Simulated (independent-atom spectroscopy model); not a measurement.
Simulated survey. Each area is atoms × Dirac-Hartree-Slater cross section × dipole angular factor (unpolarised light) × TPP-2M mean free path, with flat transmission and tabulated elemental binding energies, so there are no chemical shifts. The TPP-2M gap parameter is set to 0, which shortens the paths if the solid is an insulator. The tabulated P 2p energy lies about 5 eV above that of elemental phosphorus, near the values of phosphates. At this photon energy non-dipole terms are ignored and TPP-2M is extrapolated. Listed are full shells bound by more than 14 eV, with kinetic energy above 150 eV and area above 1 % of the strongest (a doublet is listed only if both partners pass the cuts on binding and kinetic energy, and then whole if its stronger partner passes 1 %); Auger lines and the 2s levels of N, O and F are left out, and shallow levels are bands in real solids. Conditions: photon energy 5414.7 eV, 54.7° between source and analyser; density 3.793 g/cm³.

Problem. Which composition gives this spectrum?

```csv
binding energy (eV),relative intensity
22.7,2.3
77.5,9.8
79.8,7.1
135.3,1.3
136.2,0.69
161.3,22.9
172.4,12.8
189.3,6.9
232.3,13.8
532.0,26.8
726.6,52.7
740.5,37.8
1003.0,100.0
1071.0,54.8
1211.0,50.3
2145.5,75.0
```

In this model the signal per atom, relative to the largest, is 1.00 for the peak at 1003.0, 0.750 for the peak at 2145.5, 0.0892 for the peak at 532.0.

A. Cs₂PO₄
B. CsPO₃
C. Cs₂PO
D. Cs₂P₂O₃

Solution. B. Assignments: 22.7 Cs 5s, 77.5 Cs 4d5/2, 79.8 Cs 4d3/2, 135.3 P 2p3/2, 136.2 P 2p1/2, 161.3 Cs 4p3/2, 172.4 Cs 4p1/2, 189.3 P 2s, 232.3 Cs 4s, 532.0 O 1s, 726.6 Cs 3d5/2, 740.5 Cs 3d3/2, 1003.0 Cs 3p3/2, 1071.0 Cs 3p1/2, 1211.0 Cs 3s, 2145.5 P 1s. Intensity over signal per atom gives Cs 100.0/1.00 ≈ 100, P 75.0/0.750 ≈ 100, O 26.8/0.0892 ≈ 300, in the ratio 1 : 1 : 3.
